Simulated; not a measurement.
The relaxed structure here is a generated cell of Pt: the first start was made by placing the elements on the sites of a structure type, and the end was not matched to a known phase here, so it may be hypothetical. Known forms of Pt include space group No. 225.

A relaxed structure of Pt. Computed with PBE (plane waves to 420 eV, PAW, scalar-relativistic).

```
CELL_PARAMETERS angstrom
      5.06331     0.00000     0.00000
      0.00000     5.06331     0.00000
      0.00000     0.00000     5.06331
ATOMIC_POSITIONS crystal
  Pt 0.25000 0.00000 0.50000
  Pt 0.75000 0.00000 0.50000
  Pt 0.00000 0.50000 0.25000
  Pt 0.00000 0.50000 0.75000
  Pt 0.50000 0.25000 0.00000
  Pt 0.50000 0.75000 0.00000
  Pt 0.00000 0.00000 0.00000
  Pt 0.50000 0.50000 0.50000
```

Q: Determine the symmetry and give the standard cell with its independent sites.

A: Space group Pm-3n (No. 223); a = b = c = 5.063 Å, α = β = γ = 90.00°

| atom | site | symmetry | x | y | z |
|---|---|---|---|---|---|
| Pt | 6c | -4m.2 | 0.0000 | 0.5000 | 0.2500 |
| Pt | 2a | m-3. | 0.0000 | 0.0000 | 0.0000 |

Q: Give the shortest distances between elements (the closest pairs, up to four, under 3.6 Å).

A: Pt–Pt 2.53 Å.

- Volume per atom = 16.23 Å³
- Band gap = zero (metallic)
- Density of states at the Fermi level = about 1.9 states/eV/atom (0.05 eV Fermi–Dirac broadening, 9×9×9 k-mesh)

No spin polarisation in the result.

The run could not lower the symmetry of its start; a shaken copy of this end point relaxes with PBE to Fm-3m (No. 225), 0.26 eV/atom lower.
